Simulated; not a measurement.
Is this Sn2PbSe3 stable against decomposition?

These are results of DFT PBE, scalar-relativistic, plane waves, PAW, not measurements. Settings: cutoff 420 eV, Γ-centred meshes spaced at most about 0.3 Å⁻¹ (2π included), Gaussian smearing. No spin polarisation.

The zero of energy is the elements' standard structures at the same level; no fitted shifts are applied. The references include grey tin.

These are static total energies at zero pressure. Weakly bound directions are ill-defined at this level, which has no dispersion term (SnSe Pnma). These runs have no spin–orbit coupling, which can matter for Pb. The reference form of Se is held partly by dispersion forces, which this level lacks.

The competitors are the elements and 7 reference phases of this chemical system (from databases or known types: PbSe, Sn3Pb, Sn3Se, SnPb, SnPb3, SnSe, SnSe2), relaxed at the same level; other known phases may be missing.

The candidate was reached from: a relaxed cell, shaken at random and relaxed again.

```
Sn Pb Se
1.0
     4.35427    0.00000    0.00000
     0.00000   12.96054    0.00000
    -0.06789    0.00000    6.15425
Sn Pb Se
4 2 6
Direct
  0.76044 0.50000 0.24057
  0.27155 0.33444 0.73596
  0.26994 0.00000 0.73496
  0.27155 0.66556 0.73596
  0.75774 0.16847 0.24370
  0.75774 0.83153 0.24370
  0.72530 0.16706 0.75191
  0.72530 0.83294 0.75191
  0.72941 0.50000 0.76114
  0.24340 0.33827 0.26659
  0.24426 0.00000 0.26802
  0.24340 0.66173 0.26659
```

Q: Into what would it decompose?

A: Its formation energy is -0.475 eV/atom. The lowest competing mixture at this composition is this:

| phase | space group | source | share of atoms | ΔE_f (eV/atom) |
| --- | --- | --- | --- | --- |
| PbSe | Fm-3m (No. 225) | Materials Project | 0.3333 | -0.565 |
| SnSe | Pnma (No. 62) | COD | 0.6667 | -0.439 |

The mixture lies at -0.481 eV/atom, and the candidate lies 6 meV/atom above it. The candidate matches no cell in the subsets of the Crystallography Open Database and the Materials Project at hand. Such a margin is small enough for a metastable phase. Whether it is a true minimum wasn't tested by phonons.
